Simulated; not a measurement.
CuPd in space group Cmmm (No. 65; Cu on 2a, Pd on 2c) at seven volumes, plane-wave PAW r²SCAN, shape and atoms relaxed at each. One row is withheld.

| V (Å³/atom) | P (GPa) |
|---|---|
| 12.267 | 20.30 |
| 12.671 | 12.23 |
| 13.076 | 5.55 |
| 13.480 | 0.00 |
| 13.884 | -4.59 |
| 14.289 | -8.38 |
| 14.693 | ? |

### Question
Fit the shown pressures and predict the withheld one.

### Answer
Third-order Birch–Murnaghan: P = (3/2)B₀(x^(7/2) − x^(5/2))[1 + (3/4)(B′ − 4)(x − 1)] with x = (V₀/V)^(2/3). Least squares on the six rows gives V₀ = 13.480 Å³/atom, B₀ = 167.8 GPa, B′ = 5.27. At V = 14.693, x = 0.9442 and P = -11.52 GPa. The run itself gave -11.50 GPa.

The first step of the workflow began from a Materials Project structure, measured or hypothetical; the Crystallography Open Database copy checked does not list it. COD files the formula under space group No. 221. With Cu and Pd taken as one species the cell is an orthorhombically distorted body-centred cubic lattice, so it may be an ordered model of a mixed-site phase. Its standing as an ambient phase is unchecked. The r²SCAN relaxation kept the symmetry of its start. At this level the phase is dynamically unstable (imaginary phonons). No spin polarisation was allowed.

Potentials: the later of the program's two PAW sets.
